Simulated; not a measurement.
Question: Each is relaxed and computed with LDA in a plane-wave PAW code. Which is the only one with a gap?
A) Ge2Mo, MoSi2 or CaC2 type
B) GeS, Pnma (Ge on 4c, S on 4c)
C) GeP3, R-3m (Ge on 6c, P on 18h)
D) GeRh2, Pnma (Ge on 4c, Rh on 4c, Rh on 4c)

Answer: B, GeS, Pnma (Ge on 4c, S on 4c). GeS: gap 0.70 eV (indirect); GeRh2: metal; GeP3: metal; Ge2Mo: metal. Standing as an ambient phase not checked: GeRh2, Pnma (Ge on 4c, Rh on 4c, Rh on 4c); GeP3, R-3m (Ge on 6c, P on 18h); Ge2Mo, MoSi2 or CaC2 type. Weakly bound layers, chains or molecules computed without a dispersion correction, so cells and soft constants are ill determined: GeS, Pnma (Ge on 4c, S on 4c); GeP3, R-3m (Ge on 6c, P on 18h). All cells were relaxed under the symmetry of their starts (and spin orders); stability against distortions was not tested throughout. Rows with no word on spin ran without spin polarisation. Spin–orbit coupling is left out wherever it is not named.

Potentials: the later of the program's two PAW sets.
